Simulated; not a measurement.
Relaxed polymorphs of Ge. Calculation: r2SCAN (plane waves to 500 eV, PAW, scalar-relativistic). One row is withheld; estimate it from its structure type, its coordination and the trend of the others.

```json
[
 {"structure": "Fd-3m, cF8, diamond type", "coordination": "Ge 4 (tetrahedral)", "E − E(first row) (eV/atom)": "0.000", "V (Å³/atom)": "22.82", "gap (eV, no SOC)": "0.37"},
 {"structure": "R-3m, hR2", "coordination": "–", "E − E(first row) (eV/atom)": "0.55", "V (Å³/atom)": "19.04", "gap (eV, no SOC)": "0.00"},
 {"structure": "Cmce, oS8", "coordination": "–", "E − E(first row) (eV/atom)": "0.38", "V (Å³/atom)": "20.18", "gap (eV, no SOC)": "0.00"},
 {"structure": "I4/mmm, tI2, AFLOW prototype A_tI2_139_a (A6, as in In)", "coordination": "–", "E − E(first row) (eV/atom)": "___", "V (Å³/atom)": "___", "gap (eV, no SOC)": "___"},
 {"structure": "Ia-3, cI16, AFLOW prototype A_cI16_206_c (as in Si)", "coordination": "–", "E − E(first row) (eV/atom)": "0.17", "V (Å³/atom)": "21.11", "gap (eV, no SOC)": "0.00"},
 {"structure": "Pm-3m, cP1, AFLOW prototype A_cP1_221_a (A_h)", "coordination": "–", "E − E(first row) (eV/atom)": "0.36", "V (Å³/atom)": "19.23", "gap (eV, no SOC)": "0.00"},
 {"structure": "P6₃/mmc, hP4, AFLOW prototype A_hP4_194_f (as in C)", "coordination": "–", "E − E(first row) (eV/atom)": "0.017", "V (Å³/atom)": "22.80", "gap (eV, no SOC)": "0.10"},
 {"structure": "C2/m, mS8", "coordination": "–", "E − E(first row) (eV/atom)": "0.38", "V (Å³/atom)": "19.95", "gap (eV, no SOC)": "0.00"}
]
```

Task: Complete the blanks.

Result: 
- I4/mmm, tI2, AFLOW prototype A_tI2_139_a (A6, as in In), E − E(first row) (eV/atom): 0.57
- I4/mmm, tI2, AFLOW prototype A_tI2_139_a (A6, as in In), V (Å³/atom): 18.80
- I4/mmm, tI2, AFLOW prototype A_tI2_139_a (A6, as in In), gap (eV, no SOC): 0.00

The withheld cell: I4/mmm (No. 139), tI2, AFLOW prototype A_tI2_139_a (A6, as in In); a = b = 3.2045 Å, c = 3.6613 Å, α = β = γ = 90.00°; Ge 2a (0.000, 0.000, 0.000). Coordination numbers (neighbours up to the widest gap in distance over summed covalent radii, below 1.35; n+m marks a second, longer set).

 1 generated cell of layers, chains or molecules, poorly bound without dispersion, is left out. Each run could gain symmetry but not lose that of its start, so entries can be saddle points. From databases, or of a type measured for this composition: Fd-3m, cF8, diamond type; the others are generated cells (placed on structure types, drawn at random, substituted or restacked) that were not matched to a known phase here. Static energies at zero pressure. Each cell has its own k-point mesh; energy differences are given only to the digits this allows. No spin polarisation in the result.
